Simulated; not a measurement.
SnSeS (P3m1), relaxed with LDA (plane waves, PAW): a = 3.7160 Å, b = 3.7160 Å, c = 5.7977 Å, α = 90.00°, β = 90.00°, γ = 120.00°.

- gap (eV) = 0.56
- ΔH_f (eV/atom) = -0.36
- B₀ by P(V) fit (GPa) = 28.9
- highest Γ mode, no LO–TO term (cm⁻¹) = 308
- electron conductivity mass (mₑ) = 0.28

Problem. The same phase is relaxed and computed with r²SCAN+D4 in the same code. What are the cell and these values now?

Solution. a = b = 3.7463 Å, c = 6.1454 Å, α = β = 90.00°, γ = 120.00°.

- gap (eV) = 1.24
- ΔH_f (eV/atom) = -0.46
- B₀ by P(V) fit (GPa) = 22.1
- highest Γ mode, no LO–TO term (cm⁻¹) = 318
- electron conductivity mass (mₑ) = 0.39

Standing as an ambient phase not checked: SnSeS, P3m1 (Sn on 1b, Se on 1a, S on 1c). Weakly bound layers, chains or molecules computed without a dispersion correction, so cells and soft constants are ill determined: SnSeS, P3m1 (Sn on 1b, Se on 1a, S on 1c) with LDA. Perhaps ordered models of mixed-site phases: SnSeS, P3m1 (Sn on 1b, Se on 1a, S on 1c). All cells were relaxed under the symmetry of their starts (and spin orders); stability against distortions was not tested throughout. Spin–orbit coupling is left out wherever it is not named.

Potentials: the later of the program's two PAW sets.

The program is a plane-wave DFT code.

Formation energies count from the lowest solids of the elements computed at the same level, not from gases.
